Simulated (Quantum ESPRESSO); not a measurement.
Electric field gradients in RbCaCl$_{3}$

```xyz
5
Lattice="3.8392 -3.8393 0.0000 3.8392 3.8393 0.0000 -0.0011 0.0000 5.4289" Properties=species:S:1:pos:R:3 pbc="T T T"
Rb     0.0247     0.0000     0.0281
Ca     3.8501     0.0000     2.7869
Cl     1.9336     1.9239     2.7996
Cl     1.9336    -1.9239     2.7996
Cl     3.8347     0.0000     0.0745
```
The cell comes from the Materials Project (a computed structure). It is RbCaCl3 in Cm; whether this form has been observed was not checked. Stability against distortions was not tested.

Convention: |Vzz| is the largest principal value, η_Q = (Vxx − Vyy)/Vzz, |C_Q| = |eQVzz/h|. Cores are frozen. Against all-electron runs on small test molecules, this scheme's |Vzz| missed by −3 to −9 % on Cl. Static lattice: thermal averaging is not included.

Quadrupole moments taken as inputs (sizes, barn, from the tables of PySCF and pymatgen): ⁸⁵Rb 0.276, ⁴³Ca 0.0408, ³⁵Cl 0.0817.

Question: What do the calculations give at each independent site (field gradients by a PBE PAW density (pw.x of a modified build of Quantum ESPRESSO, JTH datasets) with the all-electron reconstruction of Petrilli and co-workers, 25 Ha, k-mesh 4×4×4 through Γ)?…

Answer: 
```
site              site symmetry  Vzz (10²¹ V/m²)   η_Q        ∣C_Q∣ (MHz)
----------------  -------------  ---------------  ----  -----------------
Rb (atom 1)                   m        under 0.2     –   under 1.3 (⁸⁵Rb)
Ca (atom 2)                   m        under 0.2     –  under 0.19 (⁴³Ca)
Cl1 (atoms 3, 4)              1             3.74  0.00        7.38 (³⁵Cl)
Cl2 (atom 5)                  m             3.74  0.00        7.38 (³⁵Cl)
```
